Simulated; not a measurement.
With r²SCAN in a plane-wave PAW code, SiO$_{2}$ in the cubic phase (Fd-3m; Si on 8a, O on 16c) relaxes to a = 7.401 Å. Si has 4 nearest neighbours from 1.60 Å (tetrahedral); O has 2 nearest neighbours from 1.60 Å (linear). Against the elements it lies at -2.97 eV/atom, with no fitted shifts.

It is gapped at this level: 6.05 eV (smallest direct gap 6.06 eV). The valence maximum lies at L and the conduction minimum at Γ. HSE06 on the same cell gives 7.16 eV. The electron mass is 0.60 mₑ (isotropic).

The bulk modulus is 157 GPa. The relaxed-ion elastic constants in GPa are C11 = 199, C12 = 137, C44 = 86.6. The elastic constants imply a Debye temperature near 705 K. Perturbation theory gives ε∞ = 2.01. Born charges are Si +3.47, O -1.74 e. The phonon dispersion is unstable, down to 88i cm⁻¹. Without the LO–TO term the highest mode at Γ lies at 1215 cm⁻¹. Bader charges are Si +3.38, O -1.69 e.

This is a known high-temperature phase of the composition, computed here at zero pressure and temperature. The cell was relaxed with r²SCAN under the symmetry of its start. The references are the lowest solids computed at this level, not always the standard phases (solids in place of the gases).

Potentials: the later of the program's two PAW sets.
